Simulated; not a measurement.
A starting guess for Ge$_{2}$Pd:

```yaml
crystal:
  lattice:
    - [4.47896, 0.00000, 0.00000]
    - [-2.23948, 3.87889, 0.00000]
    - [0.00000, 0.00000, 4.84965]
  atoms:
    - { symbol: Pd, position: [0.00000, 0.00000, 0.00000] }
    - { symbol: Ge, position: [0.33333, 0.66667, 0.50000] }
    - { symbol: Ge, position: [0.66667, 0.33333, 0.50000] }
```

**Question.** What pressure does PBE (plane waves, PAW) find here?

**Answer.** -9.2 GPa.

**Question.** Cell and atoms are relaxed under the start's symmetry. What changes?

**Answer.** The volume shrinks by 38.7 % and the energy changes by -688 meV/atom; space group P6/mmm. Structure at the end of this first relaxation, on a coarse k-mesh:
```yaml
crystal:
  lattice:
    - [4.62252, 0.00000, 0.00000]
    - [-2.31126, 4.00322, 0.00000]
    - [0.00000, 0.00000, 2.79168]
  atoms:
    - { symbol: Pd, position: [0.00000, 0.00000, 0.00000] }
    - { symbol: Ge, position: [0.33333, 0.66667, 0.50000] }
    - { symbol: Ge, position: [0.66667, 0.33333, 0.50000] }
```

A made-up cell: these elements were put on the sites of a structure type; neither database checked (COD, Materials Project) lists it. Its standing as an ambient phase is unchecked. The cell was relaxed with PBE under the symmetry of its start; its stability against distortions is not shown here. No spin polarisation was allowed.

Potentials: the later of the program's two PAW sets.
